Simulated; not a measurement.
# Sensitivity of the gradients in CdSe with potassium replacing Cd to the input

This input was run with an electronic-structure code:

```yaml
crystal:
  lattice:
    - [8.6, 0.0, 0.0]
    - [-4.3, 7.4478184726, 0.0]
    - [0.0, 0.0, 14.04]
  atoms:
    - { symbol: K, position: [0.1666666666, 0.3333333334, 0.0] }
    - { symbol: Cd, position: [0.1666666666, 0.3333333334, 0.5] }
    - { symbol: Cd, position: [0.1666666666, 0.8333333334, 0.0] }
    - { symbol: Cd, position: [0.1666666666, 0.8333333334, 0.5] }
    - { symbol: Cd, position: [0.6666666666, 0.3333333334, 0.0] }
    - { symbol: Cd, position: [0.6666666666, 0.3333333334, 0.5] }
    - { symbol: Cd, position: [0.6666666666, 0.8333333334, 0.0] }
    - { symbol: Cd, position: [0.6666666666, 0.8333333334, 0.5] }
    - { symbol: Cd, position: [0.3333333334, 0.1666666666, 0.25] }
    - { symbol: Cd, position: [0.3333333334, 0.1666666666, 0.75] }
    - { symbol: Cd, position: [0.3333333334, 0.6666666666, 0.25] }
    - { symbol: Cd, position: [0.3333333334, 0.6666666666, 0.75] }
    - { symbol: Cd, position: [0.8333333334, 0.1666666666, 0.25] }
    - { symbol: Cd, position: [0.8333333334, 0.1666666666, 0.75] }
    - { symbol: Cd, position: [0.8333333334, 0.6666666666, 0.25] }
    - { symbol: Cd, position: [0.8333333334, 0.6666666666, 0.75] }
    - { symbol: Se, position: [0.1666666666, 0.3333333334, 0.1925] }
    - { symbol: Se, position: [0.1666666666, 0.3333333334, 0.6925] }
    - { symbol: Se, position: [0.1666666666, 0.8333333334, 0.1925] }
    - { symbol: Se, position: [0.1666666666, 0.8333333334, 0.6925] }
    - { symbol: Se, position: [0.6666666666, 0.3333333334, 0.1925] }
    - { symbol: Se, position: [0.6666666666, 0.3333333334, 0.6925] }
    - { symbol: Se, position: [0.6666666666, 0.8333333334, 0.1925] }
    - { symbol: Se, position: [0.6666666666, 0.8333333334, 0.6925] }
    - { symbol: Se, position: [0.3333333334, 0.1666666666, 0.4425] }
    - { symbol: Se, position: [0.3333333334, 0.1666666666, 0.9425] }
    - { symbol: Se, position: [0.3333333334, 0.6666666666, 0.4425] }
    - { symbol: Se, position: [0.3333333334, 0.6666666666, 0.9425] }
    - { symbol: Se, position: [0.8333333334, 0.1666666666, 0.4425] }
    - { symbol: Se, position: [0.8333333334, 0.1666666666, 0.9425] }
    - { symbol: Se, position: [0.8333333334, 0.6666666666, 0.4425] }
    - { symbol: Se, position: [0.8333333334, 0.6666666666, 0.9425] }
total_charge: -1
kpoints:
  mp_grid: { grid: [3, 3, 2] }
scf:
  occupations: { method: fermi_dirac, width: 0.01 }
hamiltonian:
  xc: revpbe
  pseudopotentials: { kind: paw }
output:
  forces: true
  stress: true
  populations: true
  efg: { quadrupole_moments_barn: { K: 0.0603 }, contact_densities: true }
```

It converged. Of its output the block on the nuclei alone is shown, without the SCF iterations, energies, forces and stress (one atom of each set, the first 14 sets):

```
--- PAW observables at the nuclei: V_zz in 10²¹ V/m², potentials from the cell's mean, atoms counted from 1 ---
  atom   1  K  V_zz =    +1.167760   η = 0.0000   by run symmetry: allowed   C_q = +1.7026 MHz
            electrostatic potential = -2069.158911 V   contact ρ = 34791.459966 e/Å³
  atom   2  Cd V_zz =    +2.465333   η = 0.0000   by run symmetry: allowed
            electrostatic potential = -7703.985769 V   contact ρ = 1036372.671127 e/Å³
  atom   3  Cd V_zz =    +5.280179   η = 0.1187   by run symmetry: allowed
            electrostatic potential = -7704.484707 V   contact ρ = 1036373.179563 e/Å³
  atom   4  Cd V_zz =    +2.429761   η = 0.0533   by run symmetry: allowed
            electrostatic potential = -7703.983168 V   contact ρ = 1036372.997260 e/Å³
  atom   9  Cd V_zz =    +3.878728   η = 0.4725   by run symmetry: allowed
            electrostatic potential = -7704.156945 V   contact ρ = 1036373.269097 e/Å³
  atom  10  Cd V_zz =    +1.024381   η = 0.5496   by run symmetry: allowed
            electrostatic potential = -7704.218971 V   contact ρ = 1036372.477703 e/Å³
  atom  15  Cd V_zz =    +3.658595   η = 0.0000   by run symmetry: allowed
            electrostatic potential = -7704.049130 V   contact ρ = 1036373.248576 e/Å³
  atom  16  Cd V_zz =    +2.475960   η = 0.0000   by run symmetry: allowed
            electrostatic potential = -7704.088077 V   contact ρ = 1036372.570050 e/Å³
  atom  17  Se V_zz =   -20.518160   η = 0.0000   by run symmetry: allowed
            electrostatic potential = -4710.375037 V   contact ρ = 262989.378497 e/Å³
  atom  18  Se V_zz =    -0.983446   η = 0.0000   by run symmetry: allowed
            electrostatic potential = -4709.758122 V   contact ρ = 262989.095900 e/Å³
  atom  19  Se V_zz =    -2.892365   η = 0.4365   by run symmetry: allowed
            electrostatic potential = -4709.784336 V   contact ρ = 262988.873468 e/Å³
  atom  20  Se V_zz =    -1.422693   η = 0.6675   by run symmetry: allowed
            electrostatic potential = -4709.774388 V   contact ρ = 262988.872988 e/Å³
  atom  25  Se V_zz =    -3.096995   η = 0.1353   by run symmetry: allowed
            electrostatic potential = -4709.669006 V   contact ρ = 262988.923471 e/Å³
  atom  26  Se V_zz =   -23.464527   η = 0.0452   by run symmetry: allowed
            electrostatic potential = -4710.759722 V   contact ρ = 262989.627243 e/Å³
```

Task: Can these gradients be trusted, and how do they compare with a run on standard settings?

Result: They agree with the standard run. Against the standard input the change is `hamiltonian.xc`: pbe → revpbe. A site carries the number of its first atom; V_zz in 10²¹ V/m².

```tsv
site	V_zz standard	η standard	V_zz here	η here
K	1.19	0.00	1.17	0.00
Cd2	2.43	0.00	2.47	0.00
Cd3	5.21	0.11	5.28	0.12
Cd4	2.39	0.05	2.43	0.05
Cd9	3.80	0.47	3.88	0.47
Cd10	1.02	0.56	1.02	0.55
Cd15	3.59	0.00	3.66	0.00
Se17	-20.5	0.00	-20.5	0.00
Se18	-0.97	0.00	-0.98	0.00
Se20	-1.44	0.66	-1.42	0.67
Se26	-23.6	0.05	-23.5	0.05
Se32	1.21	0.00	1.20	0.00
```

The largest change of V_zz is on Se26, from -23.6 to -23.5. In per cent, |V_zz| changes by -2 on K, 0 to +2 on Cd, -1 to +1 on Se (all sites that start above 0.5). The table leaves out 4 of the 16 sites, with |V_zz| up to 3.10; their tensors move by 0.04 at most along any direction. The statements above cover all sites. SCF iterations: 9 and 9.

On the reference run: The defect repeats with the cell of 32 atoms, so it feels its images: sites between two images don't show the values beside a lone defect, and zeros or small values of η there can come from the images' arrangement. Cd and Se carry a gradient in the pure host already, so the values there aren't the defect's effect alone. A uniform background compensates the cell's charge. Without spin–orbit coupling (the program notes it for Cd) the gradients can shift by some per cent, and by up to a factor of two, as the program warns. With a gap of 0.6 eV on this mesh, small gradients can still move by 0.1 × 10²¹ V/m² or more as the k-mesh gets denser. The neighbours have not yet relaxed around the defect (largest force 2.1 eV/Å), so a real crystal will differ.

Two timed runs behind this (inputs of 32 atoms) took 46 s of wall time each, on 4 threads of Intel Xeon 6975P-C (Granite Rapids). Launch command: `dft run input.yaml --threads 4 --pin off --max-ram 8192MiB --backend cpu --events-out ev --progress --plain --runs-dir out`. The machines were shared, so the times are rough. The program was a development build.
